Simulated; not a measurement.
## How far is this Sn4As from the hull?

The calculation used an electronic-structure code, DFT PBE, scalar-relativistic, plane waves, PAW. Settings: cutoff 420 eV, Γ-centred meshes spaced at most about 0.3 Å⁻¹, and about 0.25 Å⁻¹ or finer for metals (2π included), Gaussian smearing. No spin polarisation.

The zero of energy is the elements' standard structures at the same level; no fitted shifts are applied. The references include grey tin.

These are static total energies at zero pressure. In Sn4As3 R-3m an odd number of electrons in the primitive cell allows no gap without spin; a larger cell or a magnetic state could open one. The reference form of As is held partly by dispersion forces, which this level lacks.

The competitors are the elements and 4 reference phases of this chemical system (from databases or known types: Sn3As, Sn3As4, Sn4As3, SnAs), relaxed at the same level; other known phases may be missing.

The candidate was reached from: random cell.

```
Sn As
1.0
     5.44018    0.00000    0.00000
     0.00000    5.44018    0.00000
     0.00000    0.00000    5.44018
Sn As
4 1
Cartesian
  2.7201 0.0000 0.0000
  0.0000 2.7201 0.0000
  0.0000 0.0000 2.7201
  2.7201 2.7201 2.7201
  0.0000 0.0000 0.0000
```

**Question.** Where does it stand against these competitors?

**Answer.** Not stable. Its formation energy is 0.422 eV/atom. The lowest competing mixture at this composition is this:

```tsv
phase	space group	source	share of atoms	ΔE_f (eV/atom)
Sn	-	element	0.5333	0.000
Sn4As3	R-3m (No. 166)	COD	0.4667	-0.074
```

The mixture lies at -0.035 eV/atom, and the candidate lies 0.46 eV/atom above it. The candidate matches no cell in the subsets of the Crystallography Open Database and the Materials Project at hand. The margin is far too high for a likely synthesis.
